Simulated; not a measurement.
HfSi2 (C49 type, space group Cmcm)

```
HfSi2
1.0
    1.82513    -7.17483     0.00000
    1.82513     7.17483     0.00000
    0.00000     0.00000     3.63523
Si Hf
4 2
Direct
  0.94476   0.05524   0.75000
  0.05524   0.94476   0.25000
  0.24986   0.75014   0.75000
  0.75014   0.24986   0.25000
  0.60474   0.39526   0.75000
  0.39526   0.60474   0.25000
```

The volume is varied about the relaxed value V₀ at fixed cell shape. The atoms relax within the cell's symmetry.

Method: PBEsol (plane waves to 420 eV, PAW, scalar-relativistic). k mesh 13×13×13 (Γ-centred), Fermi-Dirac smearing 0.05 eV. Stress and pressure are positive under compression. HfSi2 is run without spin polarisation. HfSi2 was relaxed with its symmetry unable to fall. Relaxed HfSi2 has the space group of a phase filed in the COD or a table of measured cells, and wasn't matched to it further. Spin-orbit coupling is left out, though Hf is heavy.

At one point of the scan the stress tensor (GPa) is:

```
   -7.6      0.0      0.0
    0.0     -6.2      0.0
    0.0      0.0     -8.1
```

**Question.** Which point is it?
A. V/V₀ = 1.060
B. V/V₀ = 1.036
C. V/V₀ = 1.048
D. V/V₀ = 1.012

**Answer.** A, V/V₀ = 1.060

(A scan under strain: stresses follow from slopes of the energy per volume, elastic moduli from its curvatures.)
